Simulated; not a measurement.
A run. Input:

Input:
```yaml
crystal:
  lattice:
    - [0.0, 7.6226948152, 7.6226948152]
    - [7.6226948152, 0.0, 7.6226948152]
    - [7.6226948152, 7.6226948152, 0.0]
  atoms:
    - { symbol: Ge, position: [0.5, 0.5, 0.5] }
    - { symbol: Ge, position: [0.75, 0.75, 0.75] }
    - { symbol: Ge, position: [0.4740720556, 0.8419759815, 0.8419759815] }
    - { symbol: Ge, position: [0.4080240185, 0.4080240185, 0.7759279444] }
    - { symbol: Ge, position: [0.8419759815, 0.4740720556, 0.8419759815] }
    - { symbol: Ge, position: [0.4080240185, 0.4080240185, 0.4080240185] }
    - { symbol: Ge, position: [0.8419759815, 0.8419759815, 0.8419759815] }
    - { symbol: Ge, position: [0.4080240185, 0.7759279444, 0.4080240185] }
    - { symbol: Ge, position: [0.8419759815, 0.8419759815, 0.4740720556] }
    - { symbol: Ge, position: [0.7759279444, 0.4080240185, 0.4080240185] }
    - { symbol: Ge, position: [0.3895847583, 0.9953945105, 0.9953945105] }
    - { symbol: Ge, position: [0.6303737793, 0.2546054895, 0.8604152417] }
    - { symbol: Ge, position: [0.9953945105, 0.3895847583, 0.6196262207] }
    - { symbol: Ge, position: [0.2546054895, 0.6303737793, 0.2546054895] }
    - { symbol: Ge, position: [0.6196262207, 0.9953945105, 0.9953945105] }
    - { symbol: Ge, position: [0.2546054895, 0.8604152417, 0.2546054895] }
    - { symbol: Ge, position: [0.9953945105, 0.6196262207, 0.3895847583] }
    - { symbol: Ge, position: [0.8604152417, 0.2546054895, 0.6303737793] }
    - { symbol: Ge, position: [0.9953945105, 0.3895847583, 0.9953945105] }
    - { symbol: Ge, position: [0.8604152417, 0.6303737793, 0.2546054895] }
    - { symbol: Ge, position: [0.6196262207, 0.9953945105, 0.3895847583] }
    - { symbol: Ge, position: [0.2546054895, 0.2546054895, 0.6303737793] }
    - { symbol: Ge, position: [0.9953945105, 0.6196262207, 0.9953945105] }
    - { symbol: Ge, position: [0.2546054895, 0.2546054895, 0.8604152417] }
    - { symbol: Ge, position: [0.3895847583, 0.9953945105, 0.6196262207] }
    - { symbol: Ge, position: [0.6303737793, 0.8604152417, 0.2546054895] }
    - { symbol: Ge, position: [0.9953945105, 0.9953945105, 0.3895847583] }
    - { symbol: Ge, position: [0.2546054895, 0.8604152417, 0.6303737793] }
    - { symbol: Ge, position: [0.3895847583, 0.6196262207, 0.9953945105] }
    - { symbol: Ge, position: [0.6303737793, 0.2546054895, 0.2546054895] }
    - { symbol: Ge, position: [0.9953945105, 0.9953945105, 0.6196262207] }
    - { symbol: Ge, position: [0.8604152417, 0.2546054895, 0.2546054895] }
    - { symbol: Ge, position: [0.6196262207, 0.3895847583, 0.9953945105] }
    - { symbol: Ge, position: [0.2546054895, 0.6303737793, 0.8604152417] }
kpoints:
  mp_grid: { grid: [3, 3, 3] }
basis: { xc_grid: 2 }
hamiltonian:
  xc: pbesol
  pseudopotentials: { paw: { folder: ./paw }, kind: paw }
scf:
  occupations: { method: gaussian, width: 0.01 }
relax:
  f_tol: 0.002
  max_steps: 60
  cell: { stress_tol: 0.008 }
output: { eigenvalues: true }
```

Output (shortened):

```
Pseudopotential: Ge, paw, valence charge 14
Functional definition: PBEsol
Crystal: 34 atoms, lattice volume = 885.841 Å³
Basis set: ecut = 420 eV, 17261 PW (Γ), exchange–correlation on 150×150×150 points (8 copies of the dense FFT grid, shifted against one another)
Bands: 286, of which v1, the nominal top of the filled ones, is band 238 counted from 1 (237 counted from 0)
Symmetry: 48 space group operations
Space group: Fd-3m (ITA 227), of the structure as read, at distance tolerance 9.6e-5 Å
k-points: 4 of 27
SCF 1 converged in 10 iterations: F = -144617.898535 eV  dr2 = 3.18e-8
relax step   1: F+E_penalty+E_count = -144617.89853477 eV  Δ(F+E_penalty+E_count) = +0.000e0 eV  max|allowed force component| = 2.378e-3 eV/Å  Δτ_max = 0.0000 Å  P = -0.003 GPa  Ω = 885.841 Å³  (10 SCF iters, dr2 threshold 1.00e-7 eV, accepted)
Crystal: 34 atoms, lattice volume = 885.821 Å³
SCF 2 converged in 6 iterations: F = -144617.898546 eV  dr2 = 1.25e-10
relax step   2: F+E_penalty+E_count = -144617.89854639 eV  Δ(F+E_penalty+E_count) = -1.162e-5 eV  max|allowed force component| = 4.032e-4 eV/Å  Δτ_max = 0.0002 Å  P =  0.000 GPa  Ω = 885.821 Å³  energy of the carried Pulay correction = +3.063e-6 eV  (6 SCF …
Crystal: 34 atoms, lattice volume = 885.821 Å³
SCF 3 converged in 5 iterations: F = -144617.898546 eV  dr2 = 7.02e-12
relax step   3: F+E_penalty+E_count = -144617.89854639 eV  Δ(F+E_penalty+E_count) = -1.746e-10 eV  max|allowed force component| = 4.027e-4 eV/Å  Δτ_max = 0.0000 Å  P =  0.000 GPa  Ω = 885.821 Å³  stress off target by 1.55e-4 GPa  SCF on the basis re-selected …
SCF converged after 5 iterations
Stability not checked: this state was not tested for a lower state beside it, because too few of the mixer's solves of this state at the end of the SCF gave a …
Free energy (F): -144617.898546 eV
Harris-Foulkes:  -144617.898546 eV  (|F-HF|=2.91e-11)
Internal energy: -144617.898546 eV  (E = F + TS)
E sigma→0 (E₀):  -144617.898546 eV
Fermi energy:    6.258839 eV
--- Per-component energies (eV) ---
  E_band       = -5912.461729
  E_kinetic    = 3155.760223
  E_local      = -87856.221173  (includes V_loc(G=0)·N_el)
  E_nonlocal   = 7459.319343
  E_hartree    = 41729.605765
  E_xc         = -2415.107476
  E_vxc        = -2212.555909  (∫ρ·V_xc dr)
  E_paw        = -67061.948400  (= ΣΔE_a)
  E_vpaw       = -9917.976517  (= ΣTr[D̂ρ^β])
  E_aug_tail   = 0.000586  (compensation charges beyond the density's cutoff)
  E_ewald      = -39660.517299
  E_core_change = 31.209884  (= ΣΔE_core)
  E_smearing   =  0.000000  (= −TS)
  E_closure    =  0.000000  (closes the sum)
  Σ components = -144617.898546   (vs F -144617.898546, Δ=0.00e0)
--- Forces (eV/Å), atoms counted from 1 ---
  atom   1  Ge     0.00000000     0.00000000     0.00000000
  atom   2  Ge     0.00000000     0.00000000     0.00000000
  atom   3  Ge     0.00040268    -0.00040268    -0.00040268
  atom   4  Ge     0.00040268     0.00040268    -0.00040268
  atom   5  Ge    -0.00040268     0.00040268    -0.00040268
  atom   6  Ge    -0.00040268    -0.00040268    -0.00040268
  atom   7  Ge     0.00040268     0.00040268     0.00040268
  atom   8  Ge     0.00040268    -0.00040268     0.00040268
  atom   9  Ge    -0.00040268    -0.00040268     0.00040268
  atom  10  Ge    -0.00040268     0.00040268     0.00040268
  atom  11  Ge    -0.00015693    -0.00002383    -0.00002383
  atom  12  Ge     0.00002383    -0.00015693    -0.00002383
  atom  13  Ge     0.00015693     0.00002383    -0.00002383
  atom  14  Ge    -0.00002383     0.00015693    -0.00002383
  atom  15  Ge    -0.00015693     0.00002383     0.00002383
  atom  16  Ge     0.00002383     0.00015693     0.00002383
  atom  17  Ge     0.00015693    -0.00002383     0.00002383
  atom  18  Ge    -0.00002383    -0.00015693     0.00002383
  atom  19  Ge    -0.00002383    -0.00015693    -0.00002383
  atom  20  Ge    -0.00002383     0.00002383    -0.00015693
  atom  21  Ge    -0.00002383     0.00015693     0.00002383
  atom  22  Ge    -0.00002383    -0.00002383     0.00015693
  atom  23  Ge     0.00002383    -0.00015693     0.00002383
  atom  24  Ge     0.00002383     0.00002383     0.00015693
  atom  25  Ge     0.00002383     0.00015693    -0.00002383
  atom  26  Ge     0.00002383    -0.00002383    -0.00015693
  atom  27  Ge    -0.00002383    -0.00002383    -0.00015693
  atom  28  Ge    -0.00015693    -0.00002383     0.00002383
  atom  29  Ge     0.00002383    -0.00002383     0.00015693
  atom  30  Ge     0.00015693    -0.00002383    -0.00002383
  atom  31  Ge     0.00002383     0.00002383    -0.00015693
  atom  32  Ge     0.00015693     0.00002383     0.00002383
  atom  33  Ge    -0.00002383     0.00002383     0.00015693
  atom  34  Ge    -0.00015693     0.00002383    -0.00002383
  max |Σ_I F_I| component: 1.92e-17 eV/Å
--- Stress (GPa, compression-positive) ---
       -0.000155       0.000000       0.000000
        0.000000      -0.000155       0.000000
        0.000000       0.000000      -0.000155
  P = ⅓ Tr σ = -0.0002 GPa (-0.002 kbar)
--- Band table (eV) ---
  k-point 0: bands = ["-18.1011", "-18.0860", "-18.0860", "-18.0860", "-18.0793", "-18.0793", "-18.0793", "-18.0702", "-18.0702", "-18.0643", "-18.0643", "-18.0643", "-18.0565", "-18.0565", "-18.0554", "-18.0554", "-18.0554", "-18.0530", "-18.0498", …
  k-point 1: bands = ["-18.0983", "-18.0902", "-18.0861", "-18.0861", "-18.0808", "-18.0808", "-18.0764", "-18.0695", "-18.0695", "-18.0621", "-18.0618", "-18.0618", "-18.0577", "-18.0574", "-18.0541", "-18.0541", "-18.0524", "-18.0524", "-18.0490", …
  k-point 2: bands = ["-18.0972", "-18.0888", "-18.0881", "-18.0881", "-18.0798", "-18.0798", "-18.0757", "-18.0713", "-18.0683", "-18.0671", "-18.0597", "-18.0597", "-18.0592", "-18.0553", "-18.0546", "-18.0542", "-18.0515", "-18.0507", "-18.0507", …
  k-point 3: bands = ["-18.0948", "-18.0917", "-18.0888", "-18.0869", "-18.0816", "-18.0815", "-18.0733", "-18.0694", "-18.0668", "-18.0639", "-18.0629", "-18.0618", "-18.0583", "-18.0559", "-18.0552", "-18.0532", "-18.0501", "-18.0496", "-18.0494", …
--- Relaxed structure (2 steps of the walk, 2 accepted, 1 SCFs on fresh bases) ---
  F+E_penalty+E_count = -144617.89854639 eV   max|allowed force component| = 4.027e-4 eV/Å   (the final SCF, on the basis selected at the relaxed cell)
  cell:  # Å, volume = 885.8206 Å³
    - [0.0, 7.622637379013939, 7.622637379013939]
    - [7.622637379013939, 0.0, 7.622637379013939]
    - [7.622637379013939, 7.622637379013939, 0.0]
  atoms:
    - { symbol: Ge, position: [0.5, 0.5, 0.5] }
    - { symbol: Ge, position: [0.75, 0.75, 0.75] }
    - { symbol: Ge, position: [0.47407978466912937, 0.8419734051102903, 0.8419734051102902] }
    - { symbol: Ge, position: [0.4080265948897098, 0.4080265948897098, 0.7759202153308705] }
    - { symbol: Ge, position: [0.8419734051102903, 0.47407978466912937, 0.8419734051102902] }
    - { symbol: Ge, position: [0.4080265948897098, 0.4080265948897098, 0.4080265948897098] }
    - { symbol: Ge, position: [0.8419734051102903, 0.8419734051102903, 0.8419734051102903] }
    - { symbol: Ge, position: [0.4080265948897098, 0.7759202153308705, 0.4080265948897098] }
    - { symbol: Ge, position: [0.8419734051102903, 0.8419734051102903, 0.47407978466912937] }
    - { symbol: Ge, position: [0.7759202153308705, 0.4080265948897098, 0.4080265948897098] }
    - { symbol: Ge, position: [0.3895893903683354, 0.9953805851447928, 0.9953805851447929] }
    - { symbol: Ge, position: [0.6303505606579209, 0.2546194148552072, 0.8604106096316645] }
    - { symbol: Ge, position: [0.9953805851447927, 0.3895893903683355, 0.6196494393420787] }
    - { symbol: Ge, position: [0.25461941485520717, 0.6303505606579209, 0.2546194148552071] }
    - { symbol: Ge, position: [0.6196494393420786, 0.9953805851447928, 0.9953805851447929] }
    - { symbol: Ge, position: [0.25461941485520717, 0.8604106096316646, 0.2546194148552071] }
    - { symbol: Ge, position: [0.9953805851447927, 0.6196494393420787, 0.3895893903683355] }
    - { symbol: Ge, position: [0.8604106096316646, 0.2546194148552072, 0.630350560657921] }
    - { symbol: Ge, position: [0.9953805851447928, 0.3895893903683354, 0.9953805851447929] }
    - { symbol: Ge, position: [0.8604106096316646, 0.6303505606579209, 0.2546194148552072] }
    - { symbol: Ge, position: [0.6196494393420787, 0.9953805851447927, 0.3895893903683355] }
    - { symbol: Ge, position: [0.25461941485520717, 0.25461941485520717, 0.6303505606579209] }
    - { symbol: Ge, position: [0.9953805851447928, 0.6196494393420786, 0.9953805851447929] }
    - { symbol: Ge, position: [0.25461941485520717, 0.25461941485520717, 0.8604106096316646] }
    - { symbol: Ge, position: [0.3895893903683355, 0.9953805851447927, 0.6196494393420787] }
    - { symbol: Ge, position: [0.6303505606579209, 0.8604106096316646, 0.2546194148552072] }
    - { symbol: Ge, position: [0.9953805851447928, 0.9953805851447928, 0.3895893903683354] }
    - { symbol: Ge, position: [0.2546194148552072, 0.8604106096316646, 0.630350560657921] }
    - { symbol: Ge, position: [0.3895893903683355, 0.6196494393420787, 0.9953805851447927] }
    - { symbol: Ge, position: [0.6303505606579209, 0.25461941485520717, 0.2546194148552071] }
    - { symbol: Ge, position: [0.9953805851447928, 0.9953805851447928, 0.6196494393420786] }
    - { symbol: Ge, position: [0.8604106096316646, 0.25461941485520717, 0.2546194148552071] }
    - { symbol: Ge, position: [0.6196494393420787, 0.3895893903683355, 0.9953805851447927] }
    - { symbol: Ge, position: [0.2546194148552072, 0.6303505606579209, 0.8604106096316645] }
```

Cost: roughly 2.6 core-minutes on shared cores.

The first step of the workflow began from a Materials Project structure, measured or hypothetical. Its sites differ from those of the usual phase in this space group: another stacking or structure type. The PBEsol relaxation kept the symmetry of its start; whether a distortion lowers the energy is not shown. Scalar-relativistic: spin–orbit coupling is off unless named, which matters more the heavier the elements.

Potentials: the earlier of the program's two PAW sets. The files were generated under PBE; for other functionals the program regenerates the frozen cores, and for LDA and PBEsol the local potential too.

The program is a plane-wave DFT code.
